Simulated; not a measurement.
Input:

Input:
```yaml
crystal:
  lattice:
    - [0.0, 4.1291, 4.5449]
    - [2.4346, 0.0, 4.5449]
    - [2.4346, 4.1291, 0.0]
  atoms:
    - { symbol: Al, position: [0.07906, 0.42094, 0.07906] }
    - { symbol: Al, position: [0.42094, 0.07906, 0.42094] }
    - { symbol: Al, position: [0.17094, 0.82906, 0.17094] }
    - { symbol: Al, position: [0.82906, 0.17094, 0.82906] }
    - { symbol: W, position: [0.75, 0.75, 0.75] }
    - { symbol: W, position: [0.5, 0.5, 0.5] }
kpoints:
  mp_grid: { grid: [9, 9, 9] }
hamiltonian:
  xc: r2scan
  pseudopotentials: { kind: paw }
scf:
  occupations: { method: gaussian, width: 0.1 }
relax:
  f_tol: 0.02
  max_steps: 150
  cell: {}
output: { eigenvalues: true }
```

Output (shortened):

```
Pseudopotential: Al, paw, valence charge 3
Pseudopotential: W, paw, valence charge 14
Functional definition: r2SCAN
Crystal: 6 atoms, lattice volume = 91.377 Å³
Basis set: ecut = 500 eV, 2327 PW (Γ), exchange–correlation on 180×160×144 points (64 copies of the dense FFT grid, shifted against one another)
Bands: 26, of which v1, the nominal top of the filled ones, is band 20 counted from 1 (19 counted from 0)
Symmetry: 8 space group operations
Space group: Fddd (ITA 70), of the structure as read, at distance tolerance 4.5e-5 Å
k-points: 125 of 729
SCF iter   1: F=—  HF=-22956.493266 eV  |F-HF|=—  |Δ(HF+E_count)|=         —  Δρ=5.72e-3  dr2=2.77e-2  dr2_τ=1.03e-1  ethr=1.77e-3  ⟨swp⟩=6.4  Hψ=16399  notcnv=0
preconditioner: auto → Kerker (q_TF=auto, 2.377 Å⁻¹)
SCF iter   2: F=—  HF=-22956.571437 eV  |F-HF|=—  |Δ(HF+E_count)|=   7.82e-2  Δρ=3.42e-3  dr2=6.69e-3  dr2_τ=5.30e-4  ethr=6.93e-5  ⟨swp⟩=2.0  Hψ=6300  notcnv=0  defer=168
SCF iter   3: F=—  HF=-22956.572517 eV  |F-HF|=—  |Δ(HF+E_count)|=   1.08e-3  Δρ=1.51e-3  dr2=1.52e-3  dr2_τ=1.35e-4  ethr=1.67e-5  ⟨swp⟩=1.0  Hψ=3082  notcnv=0  defer=168
SCF iter   4: F=—  HF=-22956.572619 eV  |F-HF|=—  |Δ(HF+E_count)|=   1.02e-4  Δρ=1.73e-4  dr2=2.54e-5  dr2_τ=2.37e-6  ethr=3.80e-6  ⟨swp⟩=2.6  Hψ=5356  notcnv=0  defer=168
SCF iter   5: F=—  HF=-22956.572619 eV  |F-HF|=—  |Δ(HF+E_count)|=   6.62e-8  Δρ=2.97e-5  dr2=7.56e-7  dr2_τ=4.53e-8  ethr=6.36e-8  ⟨swp⟩=2.5  Hψ=4404  notcnv=0  defer=168
SCF iter   6: F=-22956.572619 eV  HF=-22956.572619 eV  |F-HF|=2.63e-8  |Δ(HF+E_count)|=   9.37e-8  Δρ=7.38e-6  dr2=4.41e-8  dr2_τ=7.64e-10  ethr=2.50e-10  ⟨swp⟩=9.9  Hψ=15209  notcnv=0
SCF 1 converged in 6 iterations: F = -22956.572619 eV  dr2 = 4.41e-8
relax step   1: F+E_penalty+E_count = -22956.57261893 eV  Δ(F+E_penalty+E_count) = +0.000e0 eV  max|allowed force component| = 3.804e-1 eV/Å  Δτ_max = 0.0000 Å  P = -0.921 GPa  Ω = 91.377 Å³  (6 SCF iters, dr2 threshold 1.00e-7 eV, accepted)
Crystal: 6 atoms, lattice volume = 90.659 Å³
Basis set: ecut = 500 eV, 2297 PW (Γ), exchange–correlation on 180×160×144 points (64 copies of the dense FFT grid, shifted against one another)
iter 1 solved again at ethr=1.28e-4 eV; its pass at ethr=3.10e-3 eV (dr2=5.13e-2 eV) is discarded
SCF iter   1: F=—  HF=-22956.595930 eV  |F-HF|=—  |Δ(HF+E_count)|=         —  Δρ=7.31e-3  dr2=5.23e-2  dr2_τ=7.64e-2  ethr=1.28e-4  ⟨swp⟩=1.0  Hψ=19172  notcnv=0
preconditioner: auto → Kerker (q_TF=auto, 2.380 Å⁻¹)
SCF iter   2: F=—  HF=-22956.628764 eV  |F-HF|=—  |Δ(HF+E_count)|=   3.28e-2  Δρ=3.09e-3  dr2=9.07e-3  dr2_τ=7.72e-4  ethr=1.28e-4  ⟨swp⟩=2.2  Hψ=5567  notcnv=0
SCF iter   3: F=—  HF=-22956.627867 eV  |F-HF|=—  |Δ(HF+E_count)|=   8.97e-4  Δρ=1.10e-3  dr2=1.10e-3  dr2_τ=7.31e-5  ethr=2.27e-5  ⟨swp⟩=1.1  Hψ=3344  notcnv=0
SCF iter   4: F=—  HF=-22956.627735 eV  |F-HF|=—  |Δ(HF+E_count)|=   1.32e-4  Δρ=1.42e-4  dr2=9.26e-6  dr2_τ=4.99e-6  ethr=2.76e-6  ⟨swp⟩=2.7  Hψ=5393  notcnv=0
SCF iter   5: F=—  HF=-22956.627737 eV  |F-HF|=—  |Δ(HF+E_count)|=   2.18e-6  Δρ=3.10e-5  dr2=7.68e-7  dr2_τ=2.53e-7  ethr=1.50e-9  ⟨swp⟩=7.4  Hψ=16534  notcnv=0
SCF iter   6: F=-22956.627737 eV  HF=-22956.627737 eV  |F-HF|=2.34e-9  |Δ(HF+E_count)|=   3.78e-9  Δρ=6.77e-6  dr2=3.23e-8  dr2_τ=2.60e-9  ethr=1.50e-9  ⟨swp⟩=4.2  Hψ=10579  notcnv=0
SCF 2 converged in 6 iterations: F = -22956.627737 eV  dr2 = 3.23e-8
relax step   2: F+E_penalty+E_count = -22956.62773734 eV  Δ(F+E_penalty+E_count) = -5.512e-2 eV  max|allowed force component| = 4.871e-2 eV/Å  Δτ_max = 0.0377 Å  P = +0.899 GPa  Ω = 90.659 Å³  energy of the carried Pulay correction = +1.654e-4 eV  (6 SCF …
Crystal: 6 atoms, lattice volume = 90.992 Å³
Basis set: ecut = 500 eV, 2291 PW (Γ), exchange–correlation on 180×160×144 points (64 copies of the dense FFT grid, shifted against one another)
iter 1 solved again at ethr=1.74e-5 eV; its pass at ethr=3.10e-3 eV (dr2=6.98e-3 eV) is discarded
SCF iter   1: F=—  HF=-22956.648221 eV  |F-HF|=—  |Δ(HF+E_count)|=         —  Δρ=2.88e-3  dr2=7.02e-3  dr2_τ=1.34e-2  ethr=1.74e-5  ⟨swp⟩=1.0  Hψ=17350  notcnv=0
preconditioner: auto → Kerker (q_TF=auto, 2.379 Å⁻¹)
SCF iter   2: F=—  HF=-22956.654296 eV  |F-HF|=—  |Δ(HF+E_count)|=   6.07e-3  Δρ=1.14e-3  dr2=1.07e-3  dr2_τ=1.10e-4  ethr=1.74e-5  ⟨swp⟩=2.0  Hψ=5404  notcnv=0
SCF iter   3: F=—  HF=-22956.654236 eV  |F-HF|=—  |Δ(HF+E_count)|=   5.94e-5  Δρ=4.41e-4  dr2=1.62e-4  dr2_τ=9.66e-6  ethr=2.68e-6  ⟨swp⟩=1.1  Hψ=3288  notcnv=0
SCF iter   4: F=—  HF=-22956.654220 eV  |F-HF|=—  |Δ(HF+E_count)|=   1.68e-5  Δρ=5.97e-5  dr2=2.56e-6  dr2_τ=1.79e-6  ethr=4.04e-7  ⟨swp⟩=2.4  Hψ=5519  notcnv=0
SCF iter   5: F=-22956.654220 eV  HF=-22956.654220 eV  |F-HF|=2.99e-9  |Δ(HF+E_count)|=   3.24e-7  Δρ=1.84e-5  dr2=1.71e-7  dr2_τ=2.93e-8  ethr=1.50e-9  ⟨swp⟩=7.0  Hψ=15024  notcnv=0
SCF 3 converged in 5 iterations: F = -22956.654220 eV  dr2 = 1.71e-7
relax step   3: F+E_penalty+E_count = -22956.65421987 eV  Δ(F+E_penalty+E_count) = -2.648e-2 eV  max|allowed force component| = 3.542e-2 eV/Å  Δτ_max = 0.0069 Å  P = -0.141 GPa  Ω = 90.992 Å³  energy of the carried Pulay correction = +8.848e-5 eV  (5 SCF …
Crystal: 6 atoms, lattice volume = 90.900 Å³
iter 1 solved again at ethr=1.36e-7 eV; its pass at ethr=3.10e-3 eV (dr2=5.46e-5 eV) is discarded
SCF iter   1: F=—  HF=-22956.654480 eV  |F-HF|=—  |Δ(HF+E_count)|=         —  Δρ=1.85e-4  dr2=5.12e-5  dr2_τ=3.05e-5  ethr=1.36e-7  ⟨swp⟩=2.0  Hψ=16154  notcnv=0
preconditioner: auto → Kerker (q_TF=auto, 2.379 Å⁻¹)
SCF iter   2: F=—  HF=-22956.654517 eV  |F-HF|=—  |Δ(HF+E_count)|=   3.70e-5  Δρ=1.17e-4  dr2=2.08e-5  dr2_τ=3.31e-7  ethr=1.28e-7  ⟨swp⟩=2.0  Hψ=5480  notcnv=0
SCF iter   3: F=—  HF=-22956.654513 eV  |F-HF|=—  |Δ(HF+E_count)|=   3.68e-6  Δρ=3.35e-5  dr2=1.85e-6  dr2_τ=1.17e-7  ethr=5.21e-8  ⟨swp⟩=2.0  Hψ=4669  notcnv=0
SCF iter   4: F=—  HF=-22956.654513 eV  |F-HF|=—  |Δ(HF+E_count)|=   3.21e-7  Δρ=9.14e-6  dr2=1.24e-7  dr2_τ=6.00e-8  ethr=4.63e-9  ⟨swp⟩=2.1  Hψ=4764  notcnv=0
SCF iter   5: F=-22956.654513 eV  HF=-22956.654513 eV  |F-HF|=3.35e-9  |Δ(HF+E_count)|=   1.78e-8  Δρ=2.83e-6  dr2=9.78e-9  dr2_τ=5.86e-10  ethr=2.40e-10  ⟨swp⟩=4.0  Hψ=10259  notcnv=0
SCF 4 converged in 5 iterations: F = -22956.654513 eV  dr2 = 9.78e-9
relax step   4: F+E_penalty+E_count = -22956.65451305 eV  Δ(F+E_penalty+E_count) = -2.932e-4 eV  max|allowed force component| = 1.184e-2 eV/Å  Δτ_max = 0.0025 Å  P = +0.014 GPa  Ω = 90.900 Å³  energy of the carried Pulay correction = +1.096e-4 eV  (5 SCF …
Crystal: 6 atoms, lattice volume = 90.900 Å³
iter 1 solved again at ethr=1.57e-7 eV; its pass at ethr=3.10e-3 eV (dr2=6.30e-5 eV) is discarded
SCF iter   1: F=—  HF=-22956.654407 eV  |F-HF|=—  |Δ(HF+E_count)|=         —  Δρ=5.26e-5  dr2=2.10e-7  dr2_τ=2.36e-6  ethr=1.57e-7  ⟨swp⟩=3.1  Hψ=24493  notcnv=0
preconditioner: auto → Kerker (q_TF=auto, 2.379 Å⁻¹)
SCF iter   2: F=—  HF=-22956.654409 eV  |F-HF|=—  |Δ(HF+E_count)|=   2.54e-6  Δρ=2.70e-5  dr2=5.68e-8  dr2_τ=1.20e-7  ethr=5.26e-10  ⟨swp⟩=2.6  Hψ=5951  notcnv=0
SCF iter   3: F=—  HF=-22956.654410 eV  |F-HF|=—  |Δ(HF+E_count)|=   7.62e-7  Δρ=1.55e-6  dr2=7.85e-10  dr2_τ=6.42e-10  ethr=1.42e-10  ⟨swp⟩=2.6  Hψ=5498  notcnv=0
SCF iter   4: F=—  HF=-22956.654410 eV  |F-HF|=—  |Δ(HF+E_count)|=  4.80e-10  Δρ=4.50e-7  dr2=1.33e-10  dr2_τ=2.18e-11  ethr=1.00e-12  ⟨swp⟩=6.6  Hψ=15081  notcnv=0
SCF iter   5: F=-22956.654410 eV  HF=-22956.654410 eV  |F-HF|=2.18e-11  |Δ(HF+E_count)|=  2.33e-10  Δρ=1.12e-7  dr2=1.42e-11  dr2_τ=2.97e-12  ethr=1.00e-12  ⟨swp⟩=4.0  Hψ=10293  notcnv=0
SCF 5 converged in 5 iterations: F = -22956.654410 eV  dr2 = 1.42e-11
relax step   5: F+E_penalty+E_count = -22956.65441005 eV  Δ(F+E_penalty+E_count) = +1.030e-4 eV  max|allowed force component| = 1.178e-2 eV/Å  Δτ_max = 0.0000 Å  P = +0.014 GPa  Ω = 90.900 Å³  stress off target by 2.85e-2 GPa  SCF on the basis re-selected at …
basis re-selected at this cell: Δ(F+E_penalty+E_count) = +1.030e-4 eV, ΔP = +0.000 GPa vs the last step
the relaxation is at rest under the 8 symmetry operations that the run kept from its start: a minimum is not shown …
SCF converged after 5 iterations
Stability not checked: this state was not tested for a lower state beside it, because too few of the mixer's solves of this state at the end of the SCF gave a …
Free energy (F): -22956.654410 eV
Harris-Foulkes:  -22956.654410 eV  (|F-HF|=2.18e-11)
Internal energy: -22956.642393 eV  (E = F + TS)
E sigma→0 (E₀):  -22956.648401 eV
Entropy (-TS):   -0.012017 eV (-2.003 meV/atom)
Fermi energy:    12.720075 eV
--- Per-component energies (eV) ---
  E_band       = -336.299372
  E_kinetic    = 999.680823
  E_local      = -2211.480742  (includes V_loc(G=0)·N_el)
  E_nonlocal   = 43.807639
  E_hartree    = 864.648232
  E_xc         = -646.988685
  E_vxc        = -647.552142  (∫ρ·V_xc dr)
  E_paw        = -19080.626717  (= ΣΔE_a)
  E_vpaw       = -282.230929  (= ΣTr[D̂ρ^β])
  E_aug_tail   = -0.000100  (compensation charges beyond the density's cutoff)
  E_vtau       = 32.179734  (kinetic-family band-sum trace: ∫τ·v_τ [+ j·A + Jᵃ·Aᵃ] dr)
  E_ewald      = -2924.266513
  E_core_change = -1.416330  (= ΣΔE_core)
  E_smearing   = -0.012017  (= −TS)
  E_closure    = 0.000000  (closes the sum)
  Σ components = -22956.654410   (vs F -22956.654410, Δ=0.00e0)
  [band-id]    e_kinetic+e_local+e_nonlocal+2·e_hartree+e_vxc+e_vpaw+e_augmentation_tail+e_vtau = -336.299253   (vs E_band -336.299372, Δ=1.19e-4)
--- Forces (eV/Å), atoms counted from 1 ---
  atom   1  Al     0.00000000     0.01177739     0.00000000
  atom   2  Al     0.00000000    -0.01177739     0.00000000
  atom   3  Al     0.00000000    -0.01177739     0.00000000
  atom   4  Al     0.00000000     0.01177739     0.00000000
  atom   5  W      0.00000000     0.00000000     0.00000000
  atom   6  W      0.00000000     0.00000000     0.00000000
  max |Σ_I F_I| component: 0.00e0 eV/Å
--- Stress (GPa, compression-positive) ---
       -0.013772       0.000000       0.000000
        0.000000       0.028542       0.000000
        0.000000       0.000000       0.026537
  P = ⅓ Tr σ = 0.0138 GPa (0.138 kbar)
--- Band table (eV; the first three rows and the last of 125) ---
  k-point 0: bands = ["-62.3891", "-62.3771", "-26.1334", "-26.0960", "-25.9964", "-25.9826", "-25.9545", "-25.9351", "1.8933", "7.3943", "8.8737", "8.9968", "9.6463", "10.0399", "10.3488", "10.7162", "10.7993", "10.8475", "11.9092", "12.2050", "13.2594", …
  k-point 1: bands = ["-62.3888", "-62.3773", "-26.1321", "-26.0957", "-26.0002", "-25.9847", "-25.9513", "-25.9353", "2.0480", "7.3812", "8.3954", "8.9884", "9.2301", "10.4042", "10.6006", "10.7128", "10.8364", "11.0539", "11.8231", "12.1765", "12.8304", …
  k-point 2: bands = ["-62.3881", "-62.3781", "-26.1294", "-26.0931", "-26.0134", "-25.9846", "-25.9459", "-25.9353", "2.5039", "7.2526", "7.5937", "8.7617", "9.1371", "9.9175", "10.3668", "10.9019", "11.3429", "11.6145", "11.9051", "12.3016", "12.4626", …
  k-point 124: bands = ["-62.3832", "-62.3829", "-26.0799", "-26.0728", "-26.0510", "-26.0440", "-25.9288", "-25.9284", "4.1539", "4.1564", "7.8531", "8.2549", "9.8214", "10.1315", "10.6544", "10.8006", "11.5841", "11.6248", "12.0205", "12.1396", "13.5392", …
--- Relaxed structure (4 steps of the walk, 4 accepted, 1 SCFs on fresh bases) ---
  F+E_penalty+E_count = -22956.65441005 eV   max|allowed force component| = 1.178e-2 eV/Å   (the final SCF, on the basis selected at the relaxed cell)
  cell:  # Å, volume = 90.9004 Å³
    - [0.0, 4.143467276532761, 4.450055883949485]
    - [2.4649396403208743, 0.0, 4.450055883949485]
    - [2.4649396403208743, 4.143467276532761, 0.0]
  atoms:
    - { symbol: Al, position: [0.08309274748276113, 0.41690725251723887, 0.08309274748276102] }
    - { symbol: Al, position: [0.416907252517239, 0.08309274748276102, 0.4169072525172388] }
    - { symbol: Al, position: [0.16690725251723892, 0.8330927474827611, 0.16690725251723892] }
    - { symbol: Al, position: [0.8330927474827612, 0.1669072525172388, 0.8330927474827612] }
    - { symbol: W, position: [0.75, 0.75, 0.75] }
    - { symbol: W, position: [0.5, 0.5, 0.5] }
```

Cost: roughly 3 core-minutes on shared cores.

The start of the workflow was typed in or built on a structure type; neither database checked (COD, Materials Project) lists it. Whether it is the stable phase at ambient conditions was not checked. The r²SCAN relaxation kept the symmetry of its start; its stability against distortions is not shown here. The run is not spin-polarised. Spin–orbit coupling is left out wherever it is not named.

Potentials: the later of the program's two PAW sets.

The program is a plane-wave DFT code.
